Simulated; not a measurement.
**Pr3Ga: computed property card**

Pr3Ga:
```cif
data_GaPr3
_chemical_formula_sum 'Ga1 Pr3'
_space_group_name_H-M_alt 'P 1'
_space_group_IT_number 1
_cell_length_a 4.85926
_cell_length_b 4.85926
_cell_length_c 4.85926
_cell_angle_alpha 90.000
_cell_angle_beta 90.000
_cell_angle_gamma 90.000
loop_
_space_group_symop_operation_xyz
  'x, y, z'
loop_
_atom_site_label
_atom_site_type_symbol
_atom_site_fract_x
_atom_site_fract_y
_atom_site_fract_z
_atom_site_occupancy
Ga1 Ga 0.00000 0.00000 0.00000 1
Pr1 Pr 0.00000 0.50000 0.50000 1
Pr2 Pr 0.50000 0.00000 0.50000 1
Pr3 Pr 0.50000 0.50000 0.00000 1
```
Starting moments (μB, in the order of the atoms Ga Pr Pr Pr): 0.0 2.0 2.0 2.0.

Space group Pm-3m (No. 221), Cu3Au type; conventional cell a = b = c = 4.8593 Å, α = β = γ = 90.00°.

Method: plane-wave PAW r²SCAN. The cell and atoms are relaxed at this level. Other levels are named where they apply.

Cell and energy:

```
Property             Result
---------------  ----------
Volume per atom    28.68 Å³
Density          7.13 g/cm³
```

Electronic structure:

```
Property                                                                     Value
------------------------------------  --------------------------------------------
Electronic character                                             metallic (no gap)
Density of states at the Fermi level  0.88 states/eV per atom (mean over ±0.08 eV)
```

Magnetism:

```
Item                                                      Value
----------------------------------------  ---------------------
Magnetic order                                    ferromagnetic
Net moment                                     2.07 μB per atom
```

The workflow started from an entry of the Crystallography Open Database (COD). Its standing as an ambient phase is unchecked. The r²SCAN relaxation kept the symmetry of its start; its stability against distortions is not shown here. The final state is ferromagnetic, the only order run, not a proven ground state. The volume moved by -31 % from the start of the relaxation. The volume fell by over 15 % from the filed cell, which may lack light atoms or belong to other conditions. Caveat: open 4f shells can settle in a state that is not the lowest. Other orbital occupations within this spin state were not tried. No Hubbard U is applied. Spin–orbit coupling is left out wherever it is not named.

Potentials: the later of the program's two PAW sets.
